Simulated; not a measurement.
# Is this NaHf2N3 stable against decomposition?

Method: DFT PBE, scalar-relativistic, plane waves, PAW. Settings: cutoff 420 eV, Γ-centred meshes spaced at most about 0.3 Å⁻¹, and about 0.25 Å⁻¹ or finer for metals (2π included), Gaussian smearing. No spin polarisation.

The zero of energy is the elements' standard structures at the same level (N₂ as a molecule); no fitted shifts are applied.

Temperature and zero-point effects are left out. Spin–orbit coupling, which can matter for Hf, is left out.

The competitors are the elements and 6 reference phases of this chemical system (from databases or known types: Hf2N, Hf3N2, Hf3N4, Hf4N3, HfN, Na3N), relaxed at the same level; other known phases may be missing.

The candidate was reached from: PrB2Rh3 type (P6/mmm).

```
CELL_PARAMETERS angstrom
5.73147 0.00000 0.00000
-2.86573 4.96359 0.00000
0.00000 0.00000 2.90959
ATOMIC_POSITIONS crystal
Na 0.00000 0.00000 0.00000
Hf 0.33333 0.66667 0.00000
Hf 0.66667 0.33333 0.00000
N 0.50000 0.00000 0.50000
N 0.50000 0.50000 0.50000
N 0.00000 0.50000 0.50000
```

**Question.** Where does it stand against these competitors?

**Answer.** Not stable. Its formation energy is -1.141 eV/atom. The lowest competing mixture at this composition is this:

| phase | space group | source | share of atoms | ΔE_f (eV/atom) |
| --- | --- | --- | --- | --- |
| Na | - | element | 0.1667 | -0.0014 |
| N₂ gas | - | element | 0.0556 | 0.000 |
| Hf3N4 | Pnma (No. 62) | Materials Project | 0.7778 | -1.581 |

The lowest database cell of Na (-0.0014) lies slightly below the reference, hence the non-zero entry.

The mixture lies at -1.230 eV/atom, and the candidate lies 89 meV/atom above it. The candidate matches no cell in the subsets of the Crystallography Open Database and the Materials Project at hand. At finite temperature the entropy of the gas favours decomposition further.
